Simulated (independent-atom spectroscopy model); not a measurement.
Simulated: angle-resolved photoelectron peak ratio of a uniform film on a substrate, with effective attenuation lengths from TPP-2M inelastic mean free paths (nominal band gaps) corrected for elastic scattering by the single-scattering albedo, Dirac-Hartree-Slater cross sections, magic-angle geometry in the dipole approximation. Angles are from the surface normal. Film CuO (5.76 g/cm³) on InP (4.81 g/cm³), photon energy 1253.6 eV, peaks Cu 2p3/2 (film) and In 3d5/2 (substrate).

Attenuation lengths: 0.648 nm for the film peak in the film, 1.33 nm for the substrate peak in the film and 1.61 nm in the substrate.

Problem. The model is R = R∞·[1 − exp(−d/(L_f cos θ))]/exp(−d/(L_s cos θ)), with L_f and L_s the lengths of the film and substrate peaks in the film, and R∞ = 1.083 the ratio of the two bulk signals. How thick is the film?

| emission angle (°) | film/substrate ratio |
| --- | --- |
| 0 | 5.48 |
| 10 | 5.63 |
| 20 | 6.13 |
| 30 | 7.18 |
| 40 | 9.28 |
| 45 | 11.2 |
| 50 | 14.1 |
| 55 | 19.3 |

Solution. d = 2.2 nm. At normal emission 1 − exp(−d/L_f) = 0.966 and exp(−d/L_s) = 0.191, which gives R ≈ 5.48.
